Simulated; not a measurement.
With plane-wave PAW LDA, ScPd in the CsCl type structure (Pm-3m) relaxes to a = 3.229 Å. Its formation energy from the elements is -89 kJ/mol of atoms, with no fitted shifts.

Electronic character: metallic (no gap).

An equation-of-state fit gives a bulk modulus of 133 GPa. The relaxed-ion elastic constants in GPa are C11 = 176, C12 = 114, C44 = 50.4. The elastic constants imply a Debye temperature near 308 K. The highest mode at Γ lies at 174 cm⁻¹.

The workflow started from a Materials Project entry (that database holds measured and hypothetical structures alike); the Crystallography Open Database files this formula in space group No. 221, but the cells were not matched. Its standing as an ambient phase is unchecked. The LDA relaxation kept the symmetry of its start; of distortions, only those at the zone centre were tested. No spin polarisation was allowed. As this level gives no gap, shear constants depend on the k-mesh and smearing (Fermi–Dirac, 0.1 eV here). As this level gives no gap, phonon frequencies hold no LO–TO term and depend on the k-mesh and smearing (Fermi–Dirac, 0.1 eV here). The references are the lowest solids computed at this level, not always the standard phases. Scalar-relativistic: spin–orbit coupling is off unless named, which matters more the heavier the elements.

Potentials: the later of the program's two PAW sets.
